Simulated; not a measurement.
**Property card for ZrTiO$_{4}$**

ZrTiO4:
```xyz
24
Lattice="4.7147 0.0000 0.0000 0.0000 11.8249 0.0000 0.0000 0.0000 4.9446" Properties=species:S:1:pos:R:3 pbc="T T T"
Zr     2.3574     3.9472     3.7085
Zr     2.3574     7.8778     1.2362
Zr     0.0000     1.9653     1.2362
Zr     0.0000     9.8596     3.7085
Ti     2.3574     0.8556     3.7085
Ti     2.3574    10.9693     1.2362
Ti     0.0000     5.0568     1.2362
Ti     0.0000     6.7681     3.7085
O      3.4423     0.6225     2.1178
O      1.2724    11.2024     2.8269
O      3.6298     5.2899     4.5901
O      1.0850     6.5350     0.3546
O      1.0850     5.2899     2.8269
O      3.6298     6.5350     2.1178
O      1.2724     0.6225     0.3546
O      3.4423    11.2024     4.5901
O      3.6787     8.1300     4.5230
O      1.0360     3.6949     0.4216
O      3.3934     9.6074     2.0507
O      1.3214     2.2176     2.8940
O      1.3214     9.6074     0.4216
O      3.3934     2.2176     4.5230
O      1.0360     8.1300     2.8940
O      3.6787     3.6949     2.0507
```

Space group Pbcn (No. 60); conventional cell a = 4.715 Å, b = 11.825 Å, c = 4.945 Å, α = β = γ = 90.00°.

Method: r²SCAN (plane waves, PAW). The cell and atoms are relaxed at this level. Other levels are named where they apply.

**Cell and energy**

| Item | Result |
|---|---|
| Volume per atom | 11.49 Å³ |
| Density | 4.89 g/cm³ |
| Formation energy from the elements (no fitted shifts) | -3.48 eV/atom |

**Electronic structure**

| Property | Result |
|---|---|
| Band gap | 3.59 eV (indirect) |
| Valence-band maximum | on the Γ–X line, 73 % of the way from Γ (k = 0.365, 0.000, 0.000 in fractions of the reciprocal vectors) |
| Conduction-band minimum | on the Γ–Z line, 97 % of the way from Γ (k = 0.000, 0.000, 0.484 in fractions of the reciprocal vectors) (2 equivalent valleys) |
| Smallest direct gap on the standard path | 3.66 eV |
| Electron effective mass | 1.2, 1.9, 1.9 mₑ (principal values) |
| Electron effective mass with spin–orbit coupling | 1.3, 1.9, 2.3 mₑ (principal values) |
| Hole effective mass | 1.5, 2.4, 2.4 mₑ (principal values) |
| Hole effective mass with spin–orbit coupling | 1.5, 2.4, 2.4 mₑ (principal values) |
| HSE06 gap on the r²SCAN cell | 4.75 eV |
| Gap with spin–orbit coupling | 3.59 eV |

**Magnetism**

| Property | Value |
|---|---|
| Magnetic order | non-magnetic (starting moments vanished) |

**Mechanics**

| Property | Value |
|---|---|
| Bulk modulus (Birch–Murnaghan fit) | 208 GPa |
| Pressure derivative B′ | 4.0 |

**Charges**

| Quantity | Value |
|---|---|
| Bader charges | Zr +2.73, Ti +2.35, O -1.27 e |

The start of the workflow was typed in or built on a structure type; neither database checked (COD, Materials Project) lists it. Its standing as an ambient phase is unchecked. The cell was relaxed with r²SCAN under the symmetry of its start; whether a distortion lowers the energy is not shown. The workflow began spin-polarised and lost its moments. The references are the lowest solids computed at this level, not always the standard phases (solids in place of the gases). Scalar-relativistic: spin–orbit coupling is off unless named, which matters more the heavier the elements.

Potentials: the later of the program's two PAW sets.
